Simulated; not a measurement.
Relaxed candidate structures of LiTaF₆:

A. R-3, hexagonal axes (No. 148), hR8; a = b = 5.211 Å, c = 13.616 Å, α = β = 90.00°, γ = 120.00°; Li 3a (0.000, 0.000, 0.000); Ta 3b (0.000, 0.000, 0.500); F 18f (0.070, 0.342, 0.086)

B. C2 (No. 5), mS16; a = 5.094 Å, b = 8.718 Å, c = 5.115 Å, α = γ = 90.00°, β = 112.04°; F 4c (0.216, 0.693, 0.252); F 4c (0.244, 0.383, 0.231); F 4c (0.275, 0.052, 0.224); Li 2b (0.500, 0.246, 0.500); Ta 2a (0.000, 0.537, 0.000)

Task: Rank these by energy per atom (lowest first), as r2SCAN (plane waves to 500 eV, PAW, scalar-relativistic) gives it.

Result: A (reference, the lowest among the structures calculated here), B (+0.042 eV/atom)

Task: Give each candidate's band gap.

Result: No candidate is metallic. A: 7.12 eV (no spin-orbit coupling); B: 6.93 eV (no spin-orbit coupling).

 1 generated cell of layers, chains or molecules, poorly bound without dispersion, is left out. Each run could gain symmetry but not lose that of its start, so entries can be saddle points. From databases, or of a type measured for this composition: R-3, hR8; the others are generated cells (placed on structure types, drawn at random, substituted or restacked) that were not matched to a known phase here. Static energies at zero pressure. No spin polarisation in the result.
